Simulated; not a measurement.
## MnAs and its competing phases

Level of theory: DFT PBE, scalar-relativistic, plane waves, PAW. All cells share a 420 eV cutoff and Γ-centred k meshes spaced at most about 0.3 Å⁻¹ (about 0.25 or finer for metals, 2π included). Spin is collinear.

Energies over the elements count from the elements' standard structures at the same level, with no fitted energy shifts.

Temperature and zero-point effects are left out. The reference form of As is held partly by dispersion forces, which this level lacks. The magnetic state reached may not be the lowest.

The competitors are the elements and 2 reference phases of this chemical system (from databases or known types: Mn2As, MnAs), relaxed at the same level; other known phases may be missing.

The candidate was reached from: close-packed anion layers stacked A, repeated with a shift to B, changed on relaxing.

```cif
data_structure
_symmetry_space_group_name_H-M 'Fm-3m'
_symmetry_Int_Tables_number 225
_cell_length_a 5.1672
_cell_length_b 5.1672
_cell_length_c 5.1672
_cell_angle_alpha 90.000
_cell_angle_beta 90.000
_cell_angle_gamma 90.000
_cell_volume 137.96
loop_
_atom_site_label
_atom_site_type_symbol
_atom_site_symmetry_multiplicity
_atom_site_Wyckoff_symbol
_atom_site_fract_x
_atom_site_fract_y
_atom_site_fract_z
_atom_site_occupancy
Mn1 Mn 4 b 0.50000 0.00000 0.00000 1
As1 As 4 a 0.00000 0.00000 0.00000 1
```

Question: Where does it stand against these competitors?

Answer: Not the lowest form: another structure of the same formula lies lower. Its formation energy is -0.064 eV/atom. The lowest competing phase at this composition is this:

```csv
phase,space group,source,share of atoms,ΔE_f (eV/atom)
MnAs,Pnma (No. 62),Materials Project,1.0000,-0.249
```

The candidate lies 185 meV/atom above this phase (184 meV/atom from unrounded values). The candidate matches no cell in the subsets of the Crystallography Open Database and the Materials Project at hand. It is metastable at best. Whether it is a true minimum wasn't tested by phonons. It has the rock salt type. It carries parallel moments up to 3.6 μB.
